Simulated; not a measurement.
In DFT-r²SCAN with PAW potentials, ReSiB in the orthorhombic phase (Cmcm; Si on 4c, B on 4c, Re on 4c) relaxes to a = 3.054 Å, b = 13.863 Å, c = 3.121 Å. Against the elements it lies at 0.065 eV/atom, with no fitted shifts.

Electronic character: metallic (no gap).

The bulk modulus is 239 GPa. Bader charges are Si +0.61, B -0.34, Re -0.27 to -0.26 e.

The start of the workflow was typed in or built on a structure type; neither database checked (COD, Materials Project) lists it. Whether it is the stable phase at ambient conditions was not checked. The cell was relaxed with r²SCAN under the symmetry of its start; whether a distortion lowers the energy is not shown. No spin polarisation was allowed. The references are the lowest solids computed at this level, not always the standard phases. Spin–orbit coupling is left out wherever it is not named.

Potentials: the earlier of the program's two PAW sets. The files were generated under PBE; for other functionals the program regenerates the frozen cores, and for LDA and PBEsol the local potential too.
